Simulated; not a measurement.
Relaxed-ion elastic tensor of Ti (hcp (Mg type), space group No. 194) in GPa (Voigt order), plane-wave PAW PBEsol; density 4.75 g/cm³, 16.72 Å³ per atom.

|  | 1 | 2 | 3 | 4 | 5 | 6 |
|---|---|---|---|---|---|---|
| 1 | 168 | 104 | 83.1 | 0.0 | 0.0 | 0.0 |
| 2 | 104 | 168 | 83.1 | 0.0 | 0.0 | 0.0 |
| 3 | 83.1 | 83.1 | 199 | 0.0 | 0.0 | 0.0 |
| 4 | 0.0 | 0.0 | 0.0 | 38.8 | 0.0 | 0.0 |
| 5 | 0.0 | 0.0 | 0.0 | 0.0 | 38.8 | 0.0 |
| 6 | 0.0 | 0.0 | 0.0 | 0.0 | 0.0 | 31.7 |

Question: Is the crystal mechanically stable?

Answer: Yes: the smallest eigenvalue of C is 31.7 GPa.

Question: Work out the Voigt, Reuss and Hill averages.

Answer: K_V = 119, K_R = 119, K_H = 119; G_V = 39.4, G_R = 37.8, G_H = 38.6 GPa.

Question: Give Young's modulus, Poisson's ratio, Pugh's ratio and the universal anisotropy index.

Answer: E = 9KG/(3K + G) = 105 GPa; ν = 0.35; K/G = 3.09 (ductile by the Pugh limit of 1.75); A_U = 5G_V/G_R + K_V/K_R − 6 = 0.22.

Question: Estimate the sound speeds and the Debye temperature.

Answer: v_l = √((K + 4G/3)/ρ) = 5990 m/s, v_t = √(G/ρ) = 2850 m/s, mean 3210 m/s; Θ = (h/k)(3n/4πV)^(1/3) v_m = 373 K.

Question: How much does each axis shrink under pressure?

Answer: Linear compressibilities β_i = Σ_j S_ij (j = 1 to 3): x 2.9, y 2.9, z 2.6 per TPa.

Space group P6_3/mmc (hcp (Mg type)). The cell was relaxed with PBEsol under the symmetry of its start; of distortions, only those at the zone centre were tested. No spin polarisation was allowed. As this level gives no gap, shear constants depend on the k-mesh and smearing (Fermi–Dirac, 0.1 eV here). On the denser mesh and wider smearing of the elastic run this cell carries a stress of 0.3 GPa.

Potentials: the earlier of the program's two PAW sets. The files were generated under PBE; for other functionals the program regenerates the frozen cores, and for LDA and PBEsol the local potential too.
